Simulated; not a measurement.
# What DFT gives for ReSe$_{2}$

```xyz
6
Lattice="3.3095 0.0000 0.0000 -1.6548 2.8661 0.0000 0.0000 0.0000 12.8727" Properties=species:S:1:pos:R:3 pbc="T T T"
Re    0.0000    1.9108    3.2182
Re    1.6548    0.9554    9.6545
Se    0.0000    1.9108    8.0776
Se    1.6548    0.9554    1.6413
Se    0.0000    1.9108   11.2314
Se    1.6548    0.9554    4.7951
```

The numbers come from plane-wave PAW DFT: PBE, no spin polarisation, 420 eV, 12×12×3 Γ-centred k points, fermi-dirac occupations (width 0.1 eV). Nothing was relaxed.

(1) Metal or insulator?

(2) What is the formation energy?

(3) What do density and ELF say about some of the short contacts?

(4) Is the cell too large or too small?

(5) Which atom feels the largest force, and which way?

Origin: a known structure type with other elements, at an estimated volume, so it need not be a known compound. Caveats: many states at the Fermi level without spin polarisation, so a magnetic state may lie lower.

It took 53 s on 1 thread of Intel(R) Xeon(R) 6975P-C (Granite Rapids) (shared host), peak memory 0.61 GiB, starting from a saved density. The time holds forces, stress, Bader, DOS, bands, ELF.

## Answers

(1) It is a metal, with about 5.5 states/eV a cell as the mean within 0.25 eV of the Fermi level, mostly Re d (71 %) and Se p (23 %).

(2) -0.05 eV an atom against the elements' usual phases (free molecules for gases, crystals otherwise, with no correction for O₂ or N₂), so it is bound against them; other compounds may still compete. Relaxing would lower it.

(3) Re–Se at 2.48 Å: least valence density 0.61 e/Å³ and ELF 0.52 there. Both are smooth PAW fields, read partly inside the augmentation spheres.

(4) The pressure is 9.1 GPa (compression positive), so with the atoms held at these fractions the cell would first expand; the forces are large, so a full relaxation may end otherwise.

(5) The largest is on Se3 (and as large on other atoms): 1.06 eV/Å, components (0.00, 0.00, -1.06). It makes 130° with the line to a nearest neighbour, Re2 at 2.48 Å.
